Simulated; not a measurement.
## Polymorphs of GeI4

The calculation used DFT PBE, scalar-relativistic, plane waves, PAW. All cells share a 420 eV cutoff and Γ-centred k meshes spaced at most about 0.3 Å⁻¹ (about 0.25 or finer for metals, 2π included). No spin polarisation.

Energies over the elements count from the elements' standard structures at the same level, with no fitted energy shifts.

All energies are static (0 K, no zero-point motion). The comparison covers the computed candidates alone. The k mesh leaves some 4 meV/atom of noise in the energy of each metallic cell. No dispersion correction is applied, so the spacing and binding between layers, chains or molecules are poorly described (R-3m at 39.4 Å³/atom, P6/mmm at 49.2 Å³/atom, R-3m at 53.5 Å³/atom), and this can change margins and order among such cells. Spin–orbit coupling, which can matter for I, is left out. The zero gap of R-3m at 39.4 Å³/atom, Pm-3m may come from the functional, which often closes small gaps. The reference form of I is held partly by dispersion forces, which this level lacks.

Invented guesses were relaxed alike, and ends that match in structure were merged. ΔE counts from the first row. Coordination counts I atoms around Ge (those within 1.25 times the shortest such distance or 1.15 times the sum of covalent radii; a plus sign parts nearer from farther groups; the shortest distance is added where it is long for a bond). The ends were matched against large subsets of the Crystallography Open Database and the Materials Project, so a missing match doesn't prove that a structure is unreported.

| # | reached from | type and space group | atoms | Å³/atom | coordination | ΔE (meV/atom) | gap on mesh (eV) | in databases |
| --- | --- | --- | --- | --- | --- | --- | --- | --- |
| 1 | BiPb4 type (R-3m) | R-3m (No. 166) | 5 | 39.4 | Ge 6 | 0 | 0.00 | no match |
| 2 | random cell | P6/mmm (No. 191) | 5 | 49.2 | Ge 2+6 | 1 | 0.00 | no match |
| 3 | Mn4N type (Pm-3m) | Pm-3m (No. 221) | 5 | 38.6 | Ge 6 | 72 | 0.00 | no match |
| 4 | random cell | P6/mmm (No. 191) | 5 | 42.0 | Ge 6 from 3.6 Å | 449 | 0.00 | no match |
| 5 | random cell | R-3m (No. 166) | 5 | 53.5 | Ge 6 from 3.3 Å | 501 | 0.00 | no match |

The first two are tied within the noise. The first: Space group R-3m (No. 166), trigonal, a = 4.141 Å, c = 39.771 Å. Ge is surrounded by 6 I at 3.00 Å; I on its first site is surrounded by 3 Ge at 3.00 Å and 12 I at 4.14–4.35 Å; around I on its second site lie 3 I at 3.49 Å and 9 I at 4.14–4.27 Å. Its energy over the elements is +0.05 eV/atom. A positive value: parting into the elements would lower its energy. The Crystallography Open Database (COD) lists this formula in space group No. 205, and no cell compared here matches those entries.

```yaml
crystal:
  lattice:
    - [2.07027, 1.19527, 13.25684]
    - [-2.07027, 1.19527, 13.25684]
    - [0.00000, -2.39054, 13.25684]
  atoms:
    - { symbol: Ge, position: [0.00000, 0.00000, 0.00000] }
    - { symbol: I, position: [0.37903, 0.37903, 0.37903] }
    - { symbol: I, position: [0.80137, 0.80137, 0.80137] }
    - { symbol: I, position: [0.19863, 0.19863, 0.19863] }
    - { symbol: I, position: [0.62097, 0.62097, 0.62097] }
```

The second: Space group P6/mmm (No. 191), hexagonal, a = 5.758 Å, c = 8.569 Å. Ge has 2 I at 2.74 Å and 6 I at 3.32 Å; I on a site of symmetry -6m2 has 3 I at 3.32 Å, 3 Ge at 3.32 Å and 6 I at 4.31 Å; I on a site of symmetry 6mm is surrounded by 1 Ge at 2.74 Å, 1 I at 3.08 Å and 6 I at 4.31 Å. Counting I atoms around Ge, the first has Ge 6 and the second has Ge 2+6. Cells relaxed within their symmetry can be saddle points.
